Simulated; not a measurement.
Input:

GaCuBr₄:
Space group P-42c (No. 112); a = b = 5.7776 Å, c = 10.6168 Å, α = β = γ = 90.00°

| atom | site | symmetry | x | y | z |
|---|---|---|---|---|---|
| Ga | 2d | 222. | 0.0000 | 0.5000 | 0.2500 |
| Cu | 2e | -4.. | 0.0000 | 0.0000 | 0.0000 |
| Br | 8n | 1 | 0.2397 | 0.2649 | 0.1240 |

This is the r²SCAN-relaxed structure.

Task: All from the unnamed program at the r²SCAN level (PAW), unless another level is named. Predict the Bader charges.

Result: Ga +1.38, Cu +0.56, Br -0.48 e.

The first step of the workflow began from a Materials Project structure, measured or hypothetical; the Crystallography Open Database copy checked does not list it. Its standing as an ambient phase is unchecked. The r²SCAN relaxation kept the symmetry of its start; its stability against distortions is not shown here. The run is not spin-polarised.

Potentials: the later of the program's two PAW sets.
